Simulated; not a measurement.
Cs: Rb on the Cs sites

Method: DFT PBE, scalar-relativistic, plane waves, PAW. (420 eV cutoff, 4×6×6 k-mesh, Gaussian smearing of 0.10 eV, no spin polarisation)

Starting point, cell and atoms relaxed:

```xyz
6
Lattice="0.0000 0.0000 8.9478 8.2307 4.7520 0.0000 -8.2307 4.7520 0.0000" Properties=species:S:1:pos:R:3 pbc="T T T"
Cs    0.0000    3.1680    2.2369
Cs   -2.7436    7.9200    2.2369
Cs   -5.4872    3.1680    2.2369
Cs   -5.4872    6.3360    6.7108
Cs    0.0000    6.3360    6.7108
Cs   -2.7436    1.5840    6.7108
```

Rb takes some of the 6 Cs sites (atoms counted from 1 in the order above); cell and atoms are relaxed within the symmetry of each ordered start. A cell counts as relaxed under 0.15 GPa, and some kept their start between the end members' lattices, so volumes are rough. The mixing energy is per mixed site over the two end members in this structure and cell, which needn't be the stable phases, so a gain doesn't show that the mixture is stable. These are small ordered cells, not random alloys.

(1) Give the relaxed cell with Rb on sites 2 3.

Results:

(1)
```xyz
6
Lattice="0.0000 0.0000 8.7212 8.0332 4.6380 0.0000 -8.0332 4.6380 0.0000" Properties=species:S:1:pos:R:3 pbc="T T T"
Cs    0.0000    3.0920    2.1803
Rb   -2.6777    7.7300    2.1803
Rb   -5.3555    3.0920    2.1803
Cs   -5.3142    6.1601    6.5409
Cs    0.0000    6.2317    6.5409
Cs   -2.7191    1.5221    6.5409
```
Mixing energy 2.4 meV/site, space group P-62m (189).

Cost: 8 runs of about 22 core-minutes in all, on Arm Neoverse V1 (shared hosts).